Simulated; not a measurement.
InGaP$_{2}$ (R3m), relaxed and computed with several functionals (plane waves, PAW).

```tsv
functional	a (Å)	c (Å)	V (Å³/atom)	gap (eV)	ΔH_f (eV/atom)	B₀ by P(V) fit (GPa)	K_Hill (GPa)	G_Hill (GPa)	highest Γ mode, no LO–TO term (cm⁻¹)	electron conductivity mass (mₑ)	Θ_D (K)
PBEsol	3.999	19.682	22.72	0.66	-0.27	73.2	73.4	39.8	352	0.079	348
LDA	3.964	19.512	22.13	0.68	-0.28	77.8	78.0	41.9	360	0.084	355
r²SCAN	4.014	19.762	22.98	1.09	-0.41	75.1	75.4	42.8	358	0.11	361
```

Standing as an ambient phase not checked: InGaP2, R3m (In on 3a, Ga on 3a, P on 3a, P on 3a). Perhaps ordered models of mixed-site phases: InGaP2, R3m (In on 3a, Ga on 3a, P on 3a, P on 3a). All cells were relaxed under the symmetry of their starts (and spin orders); stability against distortions was not tested throughout. Scalar-relativistic: spin–orbit coupling is off unless named, which matters more the heavier the elements.

Potentials: the later of the program's two PAW sets.

The program is a plane-wave DFT code.

Formation energies count from the lowest solids of the elements computed at the same level, not from gases.
